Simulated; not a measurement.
ZnO:
```
ZnO
1.0
    0.00000     2.16496     2.16496
    2.16496     0.00000     2.16496
    2.16496     2.16496     0.00000
Zn O
1 1
Direct
  0.50000   0.50000   0.50000
  0.00000   0.00000   0.00000
```

Relaxed with PBE.

Question: Give the Bader charges and basin volumes of the independent atoms, PBE in a plane-wave PAW code.

Answer: 

```csv
atom,Bader charge (e),Bader volume (Å³)
Zn1,+1.26,9.1
O2,-1.26,11.2
```

Space group Fm-3m (rock salt). This is a known high-pressure phase of the composition, computed here at zero pressure and temperature. Symmetry was held in the PBE relaxation; whether a distortion lowers the energy is not shown.

Potentials: the later of the program's two PAW sets.
